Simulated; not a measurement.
CsCl:
```xyz
2
Lattice="0.0000 3.4491 3.4491 3.4491 0.0000 3.4491 3.4491 3.4491 0.0000" Properties=species:S:1:pos:R:3 pbc="T T T"
Cs     0.0000     0.0000     0.0000
Cl     3.4491     3.4491     3.4491
```

Relaxed with PBEsol. Special points in fractions of this cell's reciprocal vectors: Γ (0.000, 0.000, 0.000); X (0.500, 0.000, 0.500); U (0.625, 0.250, 0.625); K (0.375, 0.375, 0.750); L (0.500, 0.500, 0.500); W (0.500, 0.250, 0.750).

### Question
List the band energies nearest the valence-band maximum at these points for PBEsol (plane waves, PAW).

### Answer
In eV from the valence-band maximum; about four levels below and three above (degenerate sets whole), none deeper than 8.9 eV; points with the same levels are listed once.

```tsv
k	below	above
Γ	-5.56 -5.56 -5.56 -0.06 -0.06 -0.06	4.89 6.95 6.95 6.95
X	-5.76 -5.76 -0.02 -0.02 0.00	5.35 7.39 8.94
U	-5.69 -0.32 -0.22 -0.03	6.10 7.93 8.15
L	-5.57 -5.57 -0.75 -0.45 -0.45	6.97 7.78 8.80 8.80
W	-5.59 -0.49 -0.03 -0.03	6.80 6.80 8.11
```

Space group Fm-3m (rock salt). The workflow started from a Materials Project entry (that database holds measured and hypothetical structures alike); the Crystallography Open Database files this formula in space group No. 225, but the cells were not matched. It is not the phase usual at ambient conditions (space group No. 221). The PBEsol relaxation kept the symmetry of its start; its stability against distortions is not shown here. Scalar-relativistic: spin–orbit coupling is off unless named, which matters more the heavier the elements.

Potentials: the later of the program's two PAW sets.
